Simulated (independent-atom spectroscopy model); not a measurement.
**Tb₃Si₂Ni: ion backscattering**

Material: Tb₃Si₂Ni, density 7.445 g/cm³ (from a DFT-relaxed cell). Calculated for a thin film: kinematic factor at the mean atomic weight, Rutherford cross section in the laboratory frame with L'Ecuyer screening, area = atoms × cross section. Energy loss, isotope splitting and nuclear resonances are left out, resolution is ideal, and atoms about as light as the ion give no peak.

Conditions: 2 MeV ⁴He ions, scattering angle 160°.

| energy (keV) | assignment | relative intensity | kinematic factor | cross section (b/sr) |
| --- | --- | --- | --- | --- |
| 1146 | Si | 3.0 | 0.5731 | 0.259 |
| 1534 | Ni | 6.2 | 0.7672 | 1.07 |
| 1814 | Tb | 100.0 | 0.9069 | 5.74 |

Q: How do the shares of the listed intensity compare with the atomic fractions?

A: Tb: 91.6 % of the intensity, 50.0 % of the atoms; Ni: 5.7 % of the intensity, 16.7 % of the atoms; Si: 2.8 % of the intensity, 33.3 % of the atoms. The Rutherford cross section grows roughly as Z².
